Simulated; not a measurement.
Data:

SrTiO₃:
```
CELL_PARAMETERS angstrom
      3.85481     0.00000     0.00000
      0.00000     3.85481     0.00000
      0.00000     0.00000     3.85481
ATOMIC_POSITIONS crystal
  Sr 0.00000 0.00000 0.00000
  Ti 0.50000 0.50000 0.50000
  O  0.50000 0.00000 0.50000
  O  0.00000 0.50000 0.50000
  O  0.50000 0.50000 0.00000
```

This is the LDA-relaxed structure.

**Question.** All from DFT-LDA with PAW potentials, unless another level is named. Predict the Born charges (a third of the trace).

**Answer.** Sr +2.56, Ti +7.32, O -3.29 e.

**Question.** Give the electronic dielectric constant ε∞ (DFPT).

**Answer.** 6.30.

Space group Pm-3m (cubic perovskite). The LDA relaxation kept the symmetry of its start. At this level the phase is dynamically unstable (imaginary phonons). No spin polarisation was allowed. Scalar-relativistic: spin–orbit coupling is off unless named, which matters more the heavier the elements.

Potentials: the earlier of the program's two PAW sets. The files were generated under PBE; for other functionals the program regenerates the frozen cores, and for LDA and PBEsol the local potential too.
